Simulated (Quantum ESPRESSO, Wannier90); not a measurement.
# Tight-binding from DFT: Sr₂TiO₄ (I4/mmm)

Structure: Materials Project mp-5532, symmetrised, not relaxed again. COD (Crystallography Open Database) has an entry of this formula and space group (matched by these alone). Computed values, not measurements, from PBEsol: Quantum ESPRESSO (norm-conserving PseudoDojo potentials, cutoff 68 Ry, spinors with spin-orbit coupling) on a Γ-centred 4×4×4 mesh, then Wannier90. Density: 8×8×8 mesh, cold smearing 0.01 Ry.

On the energy scale of pw.x, whose zero is arbitrary, the valence-band maximum lies at 8.81 eV.

Input w.win:

```
num_bands = 8
num_wann = 8
exclude_bands = 1-12,21-98
spinors = true
num_iter = 1000
conv_tol = 1.0e-6
conv_window = 4
write_hr = true
write_u_matrices = true
auto_projections = true
begin unit_cell_cart
ang
    0.0000000000   -3.8962400000    0.0000000000
    3.8962400000    0.0000000000    0.0000000000
   -1.9481200000    1.9481200000    6.2971900000
end unit_cell_cart
begin atoms_frac
Sr  -0.3546500000 -0.3546500000  0.2907000000
Sr   0.3546500000  0.3546500000 -0.2907000000
Ti   0.0000000000  0.0000000000  0.0000000000
O   -0.1580200000 -0.1580200000 -0.3160400000
O    0.1580200000  0.1580200000  0.3160400000
O    0.5000000000  0.0000000000  0.0000000000
O    0.0000000000  0.5000000000  0.0000000000
end atoms_frac
mp_grid = 4 4 4
begin kpoints
0.0000000000 0.0000000000 0.0000000000
0.0000000000 0.0000000000 0.2500000000
0.0000000000 0.0000000000 0.5000000000
... (61 more lines: the 4x4x4 mesh through Gamma)
end kpoints
```

Input of pw2wannier90.x that gives the overlap and projection files (equivalent; here they were cut from one run over all bands):

```
&inputpp
  outdir = './out'
  prefix = 'pwscf'
  seedname = 'w'
  write_amn = .true.
  write_mmn = .true.
  atom_proj = .true.
  atom_proj_exclude = 1 2 3 4 5 6 7 8 9 10 11 12 13 14 15 16 17 18 19 20 21 22 23 24 25 26 27 28 29 30 31 32 33 34 35 36 37 38 39 40 43 44 45 46 47 48 51 52 53 54 55 56 59 60 61 62 63 64 67 68 69 70 71 72
/
```

Output w.wout (banner and timings cut):

```
                                    ------
                                    SYSTEM
                                    ------

                              Lattice Vectors (Ang)
                    a_1     0.000000  -3.896240   0.000000
                    a_2     3.896240   0.000000   0.000000
                    a_3    -1.948120   1.948120   6.297190

                   Unit Cell Volume:      95.59566  (Ang^3)

                        Reciprocal-Space Vectors (Ang^-1)
                    b_1     0.000000  -1.612628   0.498888
                    b_2     1.612628   0.000000   0.498888
                    b_3    -0.000000   0.000000   0.997776

 *----------------------------------------------------------------------------*
 |   Site       Fractional Coordinate          Cartesian Coordinate (Ang)     |
 +----------------------------------------------------------------------------+
 | sr   1  -0.35465  -0.35465   0.29070   |   -1.94812   1.94812   1.83059    |
 | sr   2   0.35465   0.35465  -0.29070   |    1.94812  -1.94812  -1.83059    |
 | ti   1   0.00000   0.00000   0.00000   |    0.00000   0.00000   0.00000    |
 | o    1  -0.15802  -0.15802  -0.31604   |    0.00000   0.00000  -1.99016    |
 | o    2   0.15802   0.15802   0.31604   |    0.00000   0.00000   1.99016    |
 | o    3   0.50000   0.00000   0.00000   |    0.00000  -1.94812   0.00000    |
 | o    4   0.00000   0.50000   0.00000   |    1.94812   0.00000   0.00000    |
 *----------------------------------------------------------------------------*
                                ------------
                                K-POINT GRID
                                ------------

             Grid size =  4 x  4 x  4      Total points =   64

 *---------------------------------- MAIN ------------------------------------*
 |  Number of Wannier Functions               :                 8             |
 |  Number of Objective Wannier Functions     :                 8             |
 |  Number of input Bloch states              :                 8             |
 |  Output verbosity (1=low, 5=high)          :                 1             |
 |  Timing Level (1=low, 5=high)              :                 1             |
 |  Optimisation (0=memory, 3=speed)          :                 3             |
 |  Length Unit                               :               Ang             |
 |  Post-processing setup (write *.nnkp)      :                 F             |
 |  Using Gamma-only branch of algorithms     :                 F             |
 *----------------------------------------------------------------------------*
 *------------------------------- WANNIERISE ---------------------------------*
 |  Total number of iterations                :              1000             |
 |  Number of CG steps before reset           :                 5             |
 |  Trial step length for line search         :             2.000             |
 |  Convergence tolerence                     :         0.100E-05             |
 |  Convergence window                        :                 4             |
 |  Iterations between writing output         :                 1             |
 |  Iterations between backing up to disk     :               100             |
 |  Write r^2_nm to file                      :                 F             |
 |  Write xyz WF centres to file              :                 F             |
 |  Write on-site energies <0n|H|0n> to file  :                 F             |
 |  Use guiding centre to control phases      :                 F             |
 |  Use phases for initial projections        :                 F             |
 *----------------------------------------------------------------------------*
 *-------------------------------- PLOTTING ----------------------------------*
 |  Plotting Hamiltonian in WF basis          :                 T             |
 *----------------------------------------------------------------------------*

 *---------------------------------- K-MESH ----------------------------------*
 +----------------------------------------------------------------------------+
 |                    Distance to Nearest-Neighbour Shells                    |
 |                    ------------------------------------                    |
 |          Shell             Distance (Ang^-1)          Multiplicity         |
 |          -----             -----------------          ------------         |
 |             1                   0.249444                      2            |
 |             2                   0.422008                      8            |
 |             3                   0.498888                      2            |
 |             4                   0.550033                      8            |
 |             5                   0.570150                      4            |
 |             6                   0.622329                      8            |
 |             7                   0.742580                      8            |
 |             8                   0.748332                      2            |
       ... (lines left out)
 +----------------------------------------------------------------------------+
 | The b-vectors are chosen automatically                                     |
 | The following shells are used:                       1,  2                 |
 +----------------------------------------------------------------------------+
 |                        Shell   # Nearest-Neighbours                        |
 |                        -----   --------------------                        |
 |                          1               2                                 |
 |                          2               8                                 |
 +----------------------------------------------------------------------------+
 | Completeness relation is fully satisfied [Eq. (B1), PRB 56, 12847 (1997)]  |
 +----------------------------------------------------------------------------+
 |                  b_k Vectors (Ang^-1) and Weights (Ang^2)                  |
 |                  ----------------------------------------                  |
 |            No.         b_k(x)      b_k(y)      b_k(z)        w_b           |
 |            ---        --------------------------------     --------        |
 |             1         0.000000    0.000000    0.249444     6.497577        |
 |             2         0.000000    0.000000   -0.249444     6.497577        |
 |             3         0.403157    0.000000    0.124722     1.538125        |
 |             4         0.000000   -0.403157    0.124722     1.538125        |
 |             5         0.403157    0.000000   -0.124722     1.538125        |
 |             6         0.000000   -0.403157   -0.124722     1.538125        |
 |             7        -0.403157    0.000000   -0.124722     1.538125        |
 |             8        -0.403157    0.000000    0.124722     1.538125        |
 |             9         0.000000    0.403157   -0.124722     1.538125        |
 |            10         0.000000    0.403157    0.124722     1.538125        |
 +----------------------------------------------------------------------------+
 |                           b_k Directions (Ang^-1)                          |
 |                           -----------------------                          |
 |            No.           x           y           z                         |
 |            ---        --------------------------------                     |
 |             1         0.000000    0.000000    0.249444                     |
 |             2         0.403157    0.000000    0.124722                     |
 |             3         0.000000   -0.403157    0.124722                     |
 |             4         0.403157    0.000000   -0.124722                     |
 |             5         0.000000   -0.403157   -0.124722                     |
 +----------------------------------------------------------------------------+

 Starting a new Wannier90 calculation ...

 Reading overlaps from w.mmn

 Reading projections from w.amn

 *------------------------------- WANNIERISE ---------------------------------*
 +--------------------------------------------------------------------+<-- CONV
 | Iter  Delta Spread     RMS Gradient      Spread (Ang^2)            |<-- CONV
 +--------------------------------------------------------------------+<-- CONV

 ------------------------------------------------------------------------------
 Initial State
  WF centre and spread    1  ( -0.000000,  0.000000, -2.337749 )     3.04688368
  WF centre and spread    2  ( -0.000000,  0.000000, -2.337749 )     3.04688368
  WF centre and spread    3  (  0.000000, -0.000000,  2.337749 )     3.04688368
  WF centre and spread    4  (  0.000000, -0.000000,  2.337749 )     3.04688368
  WF centre and spread    5  ( -0.000000, -1.948120,  0.000000 )     1.51623132
  WF centre and spread    6  (  0.000000, -1.948120,  0.000000 )     1.51623132
  WF centre and spread    7  (  1.948120,  0.000000,  0.000000 )     1.51623132
  WF centre and spread    8  (  1.948120,  0.000000, -0.000000 )     1.51623132
  Sum of centres and spreads (  3.896240, -3.896240,  0.000000 )    18.25246003

      0     0.183E+02     0.0000000000       18.2524600253  <-- CONV
        O_D=      0.2592291 O_OD=      1.2484410 O_TOT=     18.2524600 <-- SPRD
 ------------------------------------------------------------------------------
      1    -0.102E+00     0.3988933596       18.1504442937  <-- CONV
        O_D=      0.2499910 O_OD=      1.1556634 O_TOT=     18.1504443 <-- SPRD
      2    -0.457E-01     0.2718951784       18.1047095816  <-- CONV
        O_D=      0.2391509 O_OD=      1.1207688 O_TOT=     18.1047096 <-- SPRD
      3    -0.170E-01     0.1845444159       18.0877498509  <-- CONV
        O_D=      0.2319247 O_OD=      1.1110353 O_TOT=     18.0877499 <-- SPRD
      4    -0.612E-02     0.1132563741       18.0816275679  <-- CONV
        O_D=      0.2277122 O_OD=      1.1091255 O_TOT=     18.0816276 <-- SPRD
      5    -0.148E-02     0.0565999110       18.0801458518  <-- CONV
        O_D=      0.2261500 O_OD=      1.1092060 O_TOT=     18.0801459 <-- SPRD
       ... (lines left out)
     12    -0.158E-06     0.0005645048       18.0797514307  <-- CONV
        O_D=      0.2253927 O_OD=      1.1095688 O_TOT=     18.0797514 <-- SPRD
     13    -0.306E-07     0.0002755268       18.0797514001  <-- CONV
        O_D=      0.2253918 O_OD=      1.1095697 O_TOT=     18.0797514 <-- SPRD
     14    -0.976E-08     0.0001456570       18.0797513903  <-- CONV
        O_D=      0.2253901 O_OD=      1.1095714 O_TOT=     18.0797514 <-- SPRD
             <<<     Delta < 1.000E-06  over  4 iterations     >>>
             <<< Wannierisation convergence criteria satisfied >>>
 Final State
  WF centre and spread    1  ( -0.000000,  0.000000, -2.368862 )     3.01320793
  WF centre and spread    2  ( -0.000000,  0.000000, -2.368862 )     3.01320793
  WF centre and spread    3  (  0.000000, -0.000000,  2.368862 )     3.01320793
  WF centre and spread    4  (  0.000000, -0.000000,  2.368862 )     3.01320793
  WF centre and spread    5  ( -0.000000, -1.948120,  0.000000 )     1.50672992
  WF centre and spread    6  (  0.000000, -1.948120,  0.000000 )     1.50672992
  WF centre and spread    7  (  1.948120,  0.000000,  0.000000 )     1.50672992
  WF centre and spread    8  (  1.948120,  0.000000, -0.000000 )     1.50672992
  Sum of centres and spreads (  3.896240, -3.896240,  0.000000 )    18.07975139

         Spreads (Ang^2)       Omega I      =    16.744789901
        ================       Omega D      =     0.225390057
                               Omega OD     =     1.109571432
    Final Spread (Ang^2)       Omega Total  =    18.079751390
```
